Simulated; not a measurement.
## SrIr2, a known structure type with other elements, at an estimated volume

```yaml
crystal:
  lattice:
    - [0.00000, 3.87169, 3.87169]
    - [3.87169, 0.00000, 3.87169]
    - [3.87169, 3.87169, 0.00000]
  atoms:
    - { symbol: Sr, position: [0.00000, 0.00000, 0.00000] }
    - { symbol: Sr, position: [0.25000, 0.25000, 0.25000] }
    - { symbol: Ir, position: [0.62500, 0.62500, 0.62500] }
    - { symbol: Ir, position: [0.12500, 0.62500, 0.62500] }
    - { symbol: Ir, position: [0.62500, 0.62500, 0.12500] }
    - { symbol: Ir, position: [0.62500, 0.12500, 0.62500] }
```

Level: r2SCAN, no spin polarisation; 500 eV; 8×8×8 Γ-centred mesh; fermi-dirac occupations (width 0.0231 eV); the program, fixed geometry.

(1) Which element gives electrons and which takes them?

(2) What do density and ELF say about some of the short contacts?

(3) Is the cell too large or too small?

(4) Metal or insulator?

(5) What is the formation energy?

Origin: a known structure type with other elements, at an estimated volume, so it need not be a known compound. Caveats: many states at the Fermi level without spin polarisation, so a magnetic state may lie lower.

Answers

(1) Bader charges in e: Sr +1.34, Ir -0.67. In the mean Sr gives up most and Ir takes most.

(2) Ir–Ir at 2.74 Å: least valence density 0.42 e/Å³ and ELF 0.36 there. Sr–Ir at 3.21 Å: least valence density 0.14 e/Å³ and ELF 0.08 there. Sr–Sr at 3.35 Å: least valence density 0.06 e/Å³ and ELF 0.02 there. Both are smooth PAW fields, read partly inside the augmentation spheres.

(3) The pressure is -2.8 GPa (compression positive), so with the atoms held at these fractions the cell would first shrink.

(4) It is a metal, with about 5.1 states/eV a cell as the mean within 0.25 eV of the Fermi level, mostly Ir d (92 %).

(5) -0.32 eV an atom against the elements' usual phases (free molecules for gases, crystals otherwise, with no correction for O₂ or N₂), so it is bound against them; other compounds may still compete. Relaxing would lower it.

Timing: the run behind this (6 atoms in its input) took 71 s of wall time on one thread (processor not recorded). The program was a development build.
